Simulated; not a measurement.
Polymorphs of AlPd, each relaxed with PBE in a plane-wave PAW code:

A: rock salt (Fm-3m)
a = 5.130 Å, b = 5.130 Å, c = 5.130 Å, α = 90.00°, β = 90.00°, γ = 90.00°

| atom | site | symmetry | x | y | z |
|---|---|---|---|---|---|
| Pd | 4a | m-3m | 0.0000 | 0.0000 | 0.0000 |
| Al | 4b | m-3m | 0.5000 | 0.5000 | 0.5000 |

B: Cmcm
a = 2.827 Å, b = 10.086 Å, c = 4.257 Å, α = 90.00°, β = 90.00°, γ = 90.00°

| atom | site | symmetry | x | y | z |
|---|---|---|---|---|---|
| Al | 4c | m2m | 0.0000 | 0.3480 | 0.2500 |
| Pd | 4c | m2m | 0.0000 | 0.0911 | 0.2500 |

C: CsCl type (Pm-3m)
a = b = c = 3.076 Å, α = β = γ = 90.00°

```tsv
atom	site	symmetry	x	y	z
Pd	1a	m-3m	0.0000	0.0000	0.0000
Al	1b	m-3m	0.5000	0.5000	0.5000
```

Task: Rank these by energy per atom at 0 K (lowest first), as PBE gives it.

Result: C (+0 meV/atom), B (+148 meV/atom), A (+444 meV/atom)

Built on a structure type that need not be the filed one of that space group: C. Typed or built starts, not in the databases checked: A; B. Standing as an ambient phase not checked: C. All cells were relaxed under the symmetry of their starts (and spin orders); stability against distortions was not tested throughout. Named crystals with no word on spin ran without spin polarisation. Spin–orbit coupling is left out wherever it is not named.

Energies hold the estimated change up to a 700 eV cutoff; steps of a few meV lie near the error of the meshes.

Potentials: the earlier of the program's two PAW sets.
